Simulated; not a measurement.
A run. Input:

Input:
```yaml
crystal:
  lattice:
    - [0.0, 3.2836252081, 3.2836252081]
    - [3.2836252081, 0.0, 3.2836252081]
    - [3.2836252081, 3.2836252081, 0.0]
  atoms:
    - { symbol: Na, position: [0.25, 0.25, 0.25] }
    - { symbol: Na, position: [0.75, 0.75, 0.75] }
    - { symbol: S, position: [0.0, 0.0, 0.0] }
kpoints:
  mp_grid: { grid: [7, 7, 7] }
basis: { xc_grid: 2 }
hamiltonian:
  xc: pbe
  pseudopotentials: { kind: paw }
scf:
  occupations: { method: gaussian, width: 0.01 }
relax:
  f_tol: 0.01
  max_steps: 60
  cell: { stress_tol: 0.008 }
output: { eigenvalues: true }
```

Output (shortened):

```
Pseudopotential: Na, paw, valence charge 9
Pseudopotential: S, paw, valence charge 6
Functional definition: PBE
Crystal: 3 atoms, lattice volume = 70.809 Å³
Basis set: ecut = 420 eV, 1411 PW (Γ), exchange–correlation on 64×64×64 points (8 copies of the dense FFT grid, shifted against one another)
Bands: 16, of which v1, the nominal top of the filled ones, is band 12 counted from 1 (11 counted from 0)
Symmetry: 48 space group operations
Space group: Fm-3m (ITA 225), of the structure as read, at distance tolerance 4.1e-5 Å
k-points: 20 of 343
SCF iter   1: F=—  HF=-3878.143883 eV  |F-HF|=—  |Δ(HF+E_count)|=         —  Δρ=3.35e-4  dr2=1.12e-4  ethr=1.77e-3  ⟨swp⟩=5.9  Hψ=1528  notcnv=0
preconditioner: auto → none
SCF iter   2: F=—  HF=-3878.143162 eV  |F-HF|=—  |Δ(HF+E_count)|=   7.21e-4  Δρ=5.62e-4  dr2=5.20e-4  ethr=4.68e-7  ⟨swp⟩=3.0  Hψ=850  notcnv=0
SCF iter   3: F=—  HF=-3878.143038 eV  |F-HF|=—  |Δ(HF+E_count)|=   1.24e-4  Δρ=2.04e-4  dr2=6.58e-5  ethr=4.68e-7  ⟨swp⟩=2.0  Hψ=400  notcnv=0
SCF iter   4: F=—  HF=-3878.142954 eV  |F-HF|=—  |Δ(HF+E_count)|=   8.43e-5  Δρ=3.80e-5  dr2=1.43e-6  ethr=2.74e-7  ⟨swp⟩=2.0  Hψ=412  notcnv=0
SCF iter   5: F=—  HF=-3878.142958 eV  |F-HF|=—  |Δ(HF+E_count)|=   3.88e-6  Δρ=7.63e-5  dr2=8.53e-6  ethr=5.97e-9  ⟨swp⟩=3.2  Hψ=461  notcnv=0
SCF iter   6: F=—  HF=-3878.142955 eV  |F-HF|=—  |Δ(HF+E_count)|=   2.46e-6  Δρ=2.25e-5  dr2=7.06e-7  ethr=5.97e-9  ⟨swp⟩=2.0  Hψ=400  notcnv=0
SCF iter   7: F=-3878.142955 eV  HF=-3878.142955 eV  |F-HF|=6.26e-8  |Δ(HF+E_count)|=   1.97e-7  Δρ=7.46e-6  dr2=8.02e-8  ethr=4.17e-10  ⟨swp⟩=3.0  Hψ=1051  notcnv=0
SCF 1 converged in 7 iterations: F = -3878.142955 eV  dr2 = 8.02e-8
relax step   1: F+E_penalty+E_count = -3878.14295512 eV  Δ(F+E_penalty+E_count) = +0.000e0 eV  max|allowed force component| = 7.324e-18 eV/Å  Δτ_max = 0.0000 Å  P = +0.011 GPa  Ω = 70.809 Å³  (7 SCF iters, dr2 threshold 1.00e-7 eV, accepted)
Crystal: 3 atoms, lattice volume = 70.828 Å³
iter 1 solved again at ethr=1.62e-10 eV; its pass at ethr=3.10e-3 eV (dr2=3.88e-8 eV) is discarded
SCF iter   1: F=—  HF=-3878.143041 eV  |F-HF|=—  |Δ(HF+E_count)|=         —  Δρ=6.23e-6  dr2=3.69e-8  ethr=1.62e-10  ⟨swp⟩=2.0  Hψ=1830  notcnv=0
preconditioner: auto → none
SCF iter   2: F=—  HF=-3878.142956 eV  |F-HF|=—  |Δ(HF+E_count)|=   8.54e-5  Δρ=3.26e-6  dr2=8.04e-9  ethr=1.54e-10  ⟨swp⟩=2.0  Hψ=560  notcnv=0
SCF iter   3: F=—  HF=-3878.142956 eV  |F-HF|=—  |Δ(HF+E_count)|=   5.33e-9  Δρ=1.45e-6  dr2=1.59e-9  ethr=3.35e-11  ⟨swp⟩=2.2  Hψ=511  notcnv=0
SCF iter   4: F=—  HF=-3878.142956 eV  |F-HF|=—  |Δ(HF+E_count)|=   2.32e-9  Δρ=6.56e-7  dr2=2.98e-10  ethr=6.61e-12  ⟨swp⟩=2.8  Hψ=522  notcnv=0
SCF iter   5: F=-3878.142956 eV  HF=-3878.142956 eV  |F-HF|=4.55e-12  |Δ(HF+E_count)|=  1.95e-10  Δρ=9.05e-8  dr2=9.82e-12  ethr=1.19e-12  ⟨swp⟩=4.0  Hψ=957  notcnv=0
SCF 2 converged in 5 iterations: F = -3878.142956 eV  dr2 = 9.82e-12
relax step   2: F+E_penalty+E_count = -3878.14295562 eV  Δ(F+E_penalty+E_count) = -5.016e-7 eV  max|allowed force component| = 4.067e-17 eV/Å  Δτ_max = 0.0000 Å  P = +0.003 GPa  Ω = 70.828 Å³  energy of the carried Pulay correction = -3.671e-7 eV  (5 SCF …
Crystal: 3 atoms, lattice volume = 70.828 Å³
iter 1 solved again at ethr=2.28e-6 eV; its pass at ethr=3.10e-3 eV (dr2=5.47e-4 eV) is discarded
SCF iter   1: F=—  HF=-3878.143045 eV  |F-HF|=—  |Δ(HF+E_count)|=         —  Δρ=3.86e-6  dr2=3.64e-9  ethr=2.28e-6  ⟨swp⟩=2.4  Hψ=2301  notcnv=0
preconditioner: auto → none
SCF iter   2: F=—  HF=-3878.142956 eV  |F-HF|=—  |Δ(HF+E_count)|=   8.94e-5  Δρ=2.26e-6  dr2=1.77e-9  ethr=1.52e-11  ⟨swp⟩=3.5  Hψ=771  notcnv=0
SCF iter   3: F=—  HF=-3878.142956 eV  |F-HF|=—  |Δ(HF+E_count)|=   1.01e-9  Δρ=1.36e-6  dr2=5.06e-10  ethr=7.39e-12  ⟨swp⟩=2.1  Hψ=525  notcnv=0
SCF iter   4: F=—  HF=-3878.142956 eV  |F-HF|=—  |Δ(HF+E_count)|=  6.67e-10  Δρ=8.54e-7  dr2=1.84e-10  ethr=2.11e-12  ⟨swp⟩=2.0  Hψ=524  notcnv=0
SCF iter   5: F=—  HF=-3878.142956 eV  |F-HF|=—  |Δ(HF+E_count)|=  2.23e-10  Δρ=6.77e-7  dr2=1.13e-10  ethr=7.67e-13 (applied; sched 1.00e-12)  ⟨swp⟩=1.0  Hψ=320  notcnv=0
SCF iter   6: F=—  HF=-3878.142956 eV  |F-HF|=—  |Δ(HF+E_count)|=  3.62e-10  Δρ=2.27e-7  dr2=1.31e-11  ethr=4.72e-13 (applied; sched 1.00e-12)  ⟨swp⟩=2.1  Hψ=507  notcnv=0
SCF iter   7: F=—  HF=-3878.142956 eV  |F-HF|=—  |Δ(HF+E_count)|=  3.14e-11  Δρ=1.27e-7  dr2=3.99e-12  ethr=5.46e-14 (applied; sched 1.00e-12)  ⟨swp⟩=3.0  Hψ=543  notcnv=0
SCF iter   8: F=—  HF=-3878.142956 eV  |F-HF|=—  |Δ(HF+E_count)|=  1.09e-11  Δρ=6.12e-8  dr2=9.37e-13  ethr=1.66e-14 (applied; sched 1.00e-12)  ⟨swp⟩=3.0  Hψ=560  notcnv=0
SCF iter   9: F=-3878.142956 eV  HF=-3878.142956 eV  |F-HF|=1.82e-12  |Δ(HF+E_count)|=  2.73e-12  Δρ=1.86e-8  dr2=8.42e-14  ethr=1.00e-12  ⟨swp⟩=4.0  Hψ=1120  notcnv=0
SCF 3 converged in 9 iterations: F = -3878.142956 eV  dr2 = 8.42e-14
relax step   3: F+E_penalty+E_count = -3878.14295562 eV  Δ(F+E_penalty+E_count) = -6.366e-12 eV  max|allowed force component| = 3.971e-17 eV/Å  Δτ_max = 0.0000 Å  P = +0.003 GPa  Ω = 70.828 Å³  stress off target by 3.49e-3 GPa  SCF on the basis re-selected at …
basis re-selected at this cell: Δ(F+E_penalty+E_count) = -6.366e-12 eV, ΔP = +0.000 GPa vs the last step
the relaxation is at rest under the 48 symmetry operations that the run kept from its start: a minimum is not shown …
SCF converged after 9 iterations
Free energy (F): -3878.142956 eV
Harris-Foulkes:  -3878.142956 eV  (|F-HF|=1.82e-12)
Internal energy: -3878.142956 eV  (E = F + TS)
E sigma→0 (E₀):  -3878.142956 eV
Fermi energy:    3.183571 eV
--- Per-component energies (eV) ---
  E_band       = -444.966431
  E_kinetic    = 349.374245
  E_local      = -2830.093480  (includes V_loc(G=0)·N_el)
  E_nonlocal   = 258.659065
  E_hartree    = 1025.380716
  E_xc         = -176.369093
  E_vxc        = -189.291815  (∫ρ·V_xc dr)
  E_paw        = -1126.526693  (= ΣΔE_a)
  E_vpaw       = -84.375843  (= ΣTr[D̂ρ^β])
  E_aug_tail   = -0.000048  (compensation charges beyond the density's cutoff)
  E_ewald      = -1378.567668
  E_smearing   =  0.000000  (= −TS)
  E_closure    =  0.000000  (closes the sum)
  Σ components = -3878.142956   (vs F -3878.142956, Δ=0.00e0)
  [band-id]    e_kinetic+e_local+e_nonlocal+2·e_hartree+e_vxc+e_vpaw+e_augmentation_tail = -444.966442   (vs E_band -444.966431, Δ=-1.08e-5)
--- Forces (eV/Å), atoms counted from 1 ---
  atom   1  Na     0.00000000     0.00000000     0.00000000
  atom   2  Na     0.00000000     0.00000000     0.00000000
  atom   3  S      0.00000000     0.00000000     0.00000000
  max |Σ_I F_I| component: 9.25e-18 eV/Å
--- Stress (GPa, compression-positive) ---
        0.003487       0.000000       0.000000
        0.000000       0.003487       0.000000
        0.000000       0.000000       0.003487
  P = ⅓ Tr σ = 0.0035 GPa (0.035 kbar)
--- Band table (eV; the first three rows and the last of 20) ---
  k-point 0: bands = ["-48.3685", "-48.3574", "-20.3121", "-20.3121", "-20.3121", "-20.2607", "-20.2607", "-20.2607", "-8.1619", "1.9599", "1.9599", "1.9599", "4.4072", "9.6403", "9.6403", "9.6403"]
  k-point 1: bands = ["-48.3679", "-48.3579", "-20.3105", "-20.3098", "-20.3098", "-20.2645", "-20.2634", "-20.2634", "-8.1194", "1.5049", "1.9338", "1.9338", "4.9980", "9.3542", "9.7441", "9.7441"]
  k-point 2: bands = ["-48.3663", "-48.3594", "-20.3056", "-20.3030", "-20.3030", "-20.2743", "-20.2709", "-20.2709", "-8.0212", "0.8147", "1.8775", "1.8775", "5.9831", "8.8179", "9.4569", "9.4569"]
  k-point 19: bands = ["-48.3631", "-48.3626", "-20.3314", "-20.3239", "-20.2965", "-20.2803", "-20.2547", "-20.2503", "-7.8588", "0.8846", "0.9620", "1.5051", "6.7728", "8.5070", "9.3623", "9.6880"]
--- Relaxed structure (2 steps of the walk, 2 accepted, 1 SCFs on fresh bases) ---
  F+E_penalty+E_count = -3878.14295562 eV   max|allowed force component| = 3.971e-17 eV/Å   (the final SCF, on the basis selected at the relaxed cell)
  cell:  # Å, volume = 70.8280 Å³
    - [0.0, 3.283912687897126, 3.283912687897126]
    - [3.283912687897126, 0.0, 3.283912687897126]
    - [3.283912687897126, 3.283912687897126, 0.0]
  atoms:
    - { symbol: Na, position: [0.25000000000000006, 0.25000000000000006, 0.25000000000000006] }
    - { symbol: Na, position: [0.7500000000000001, 0.7500000000000001, 0.7500000000000001] }
    - { symbol: S, position: [0.0, 0.0, 0.0] }
```

Cost: roughly 5 core-seconds on shared cores.

The PBE relaxation kept the symmetry of its start.

Potentials: the later of the program's two PAW sets.

The program is a plane-wave DFT code.
